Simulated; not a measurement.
Question: Write an input for a single-point calculation of RaIr with PBEsol (scalar-relativistic), a cutoff of 600 eV (density cutoff 5 times that), a Γ-centred 8×8×8 mesh and Gaussian smearing of 0.05 eV, without spin polarisation. Forces, stress and eigenvalues are wanted. The structure:
```
CELL_PARAMETERS angstrom
0.0000000000 4.2683268550 4.2683268550
4.2683268550 0.0000000000 4.2683268550
4.2683268550 4.2683268550 0.0000000000
ATOMIC_POSITIONS crystal
Ra 0.7500000000 0.7500000000 0.7500000000
Ra 0.5000000000 0.5000000000 0.5000000000
Ir 0.0000000000 0.0000000000 0.0000000000
Ir 0.2500000000 0.2500000000 0.2500000000
```

Answer: 
```yaml
crystal:
  lattice:
    - [0.0, 4.268326855, 4.268326855]
    - [4.268326855, 0.0, 4.268326855]
    - [4.268326855, 4.268326855, 0.0]
  atoms:
    - { symbol: Ra, position: [0.75, 0.75, 0.75] }
    - { symbol: Ra, position: [0.5, 0.5, 0.5] }
    - { symbol: Ir, position: [0.0, 0.0, 0.0] }
    - { symbol: Ir, position: [0.25, 0.25, 0.25] }
basis:
  ecutwfc: 600
  ecutrho_ratio: 5
kpoints:
  mp_grid: { grid: [8, 8, 8] }
hamiltonian:
  xc: pbesol
scf:
  occupations: { method: gaussian, width: 0.05 }
output:
  forces: true
  stress: true
  eigenvalues: true
```

Run as written, it has 74 valence electrons, 5065 plane waves at Γ, 48 symmetry operations and 29 irreducible k-points; it took 9 SCF iterations in all. 

The cell came from substitution into a structure type; no database entry of this phase was matched, which doesn't show that none exists.

Run time: the PBEsol single point behind this (4 atoms in its input) took 9.8 s of wall time on 4 threads (processor not recorded). The program was a development build.
